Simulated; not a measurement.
Rb4CaSe4O14 — 85Rb NMR of the central transition

Cell: a computed structure from the Materials Project (it need not be an observed phase), atoms as given.

```cif
data_structure
_symmetry_space_group_name_H-M 'P 1'
_symmetry_Int_Tables_number 1
_cell_length_a 7.6740
_cell_length_b 8.1195
_cell_length_c 8.7546
_cell_angle_alpha 113.495
_cell_angle_beta 91.354
_cell_angle_gamma 93.627
_cell_volume 498.55
loop_
_atom_site_label
_atom_site_type_symbol
_atom_site_fract_x
_atom_site_fract_y
_atom_site_fract_z
_atom_site_occupancy
Rb1 Rb 0.27905 0.18152 0.59108 1
Rb2 Rb 0.15223 0.44907 0.25659 1
Rb3 Rb 0.67618 0.74466 0.31843 1
Rb4 Rb 0.80288 0.55842 0.75099 1
Ca5 Ca 0.54515 0.09313 0.92958 1
Se6 Se 0.32775 0.69455 0.78870 1
Se7 Se 0.15843 0.88272 0.15998 1
Se8 Se 0.63379 0.30592 0.33261 1
Se9 Se 0.88622 0.08555 0.76957 1
O10 O 0.45354 0.59837 0.87780 1
O11 O 0.99759 0.72243 0.09381 1
O12 O 0.52537 0.33143 0.16296 1
O13 O 0.04560 0.24476 0.86672 1
O14 O 0.15759 0.56977 0.67672 1
O15 O 0.31860 0.83758 0.26348 1
O16 O 0.80926 0.46057 0.38126 1
O17 O 0.69969 0.18170 0.74730 1
O18 O 0.42922 0.82549 0.70692 1
O19 O 0.10225 0.08977 0.25342 1
O20 O 0.49685 0.39741 0.48942 1
O21 O 0.94574 0.94520 0.58479 1
O22 O 0.25670 0.89372 0.96972 1
O23 O 0.81698 0.97711 0.89065 1
```

Atom numbers follow the list; atoms alike are taken as one site, whose name carries the number of the first.

Computed with an electronic-structure code: DFT, PBE, plane waves and PAW, scalar-relativistic, 420 eV cutoff, Γ-centred 5×5×4 k-points, Fermi–Dirac smearing 0.05 eV.

85Rb has I = 5/2 and Q = 276.0 mb (Pyykkö 2018); at 11.7 T its Larmor frequency is ν₀ = 48.3 MHz. Only the quadrupole interaction is simulated: positions count from each site's isotropic chemical shift, and shift anisotropy, dipolar and J coupling are left out.

(1) Give C_Q, η, the quadrupolar product P_Q = |C_Q|(1 + η²/3)^½, the second-order isotropic shift and the breadth of the pattern (static powder) for each Rb site.

Answers

(1) 

```json
{"site": "Rb1", "first shell": "6 O at 2.76–3.14 Å; also 2 O at 3.47–3.48 Å", "C_Q (MHz)": "-48.8", "η": "0.78", "P_Q (MHz)": "53.5", "δ_QIS (ppm)": "-7370", "breadth (kHz)": "2635"}
{"site": "Rb2", "first shell": "8 O at 2.87–3.45 Å", "C_Q (MHz)": "-24.1", "η": "0.55", "P_Q (MHz)": "25.2", "δ_QIS (ppm)": "-1641", "breadth (kHz)": "560"}
{"site": "Rb3", "first shell": "5 O at 2.82–3.20 Å", "C_Q (MHz)": "29.3", "η": "0.59", "P_Q (MHz)": "31.0", "δ_QIS (ppm)": "-2474", "breadth (kHz)": "855"}
{"site": "Rb4", "first shell": "7 O at 2.82–3.11 Å", "C_Q (MHz)": "-22.6", "η": "0.79", "P_Q (MHz)": "24.8", "δ_QIS (ppm)": "-1581", "breadth (kHz)": "566"}
```

δ_QIS = −(ν_Q²/30ν₀²)[I(I+1) − 3/4](1 + η²/3) × 10⁶ ppm with ν_Q = 3|C_Q|/[2I(2I−1)]; it falls as 1/B₀² in ppm, and the breadth as 1/B₀ in kHz.

With ν_Q/ν₀ up to 0.15, terms beyond second order are no longer negligible.

The largest force is 0.4 eV/Å, so the atoms aren't at the calculated equilibrium and relaxing them would move these values. Without spin–orbit coupling (the program notes it for Rb) the gradients can shift by some per cent, and by up to a factor of two, as the program warns.

Cost: the run behind this (23 atoms in its input) took 6.4 min of wall time on 2 threads of Arm Neoverse V1. Launch command: `dft run input.yaml --threads 2 --pin off --max-ram 5120MiB --backend cpu --events-out ev --progress --plain --runs-dir out`. The host was shared, so the time is rough. The program was a development build.
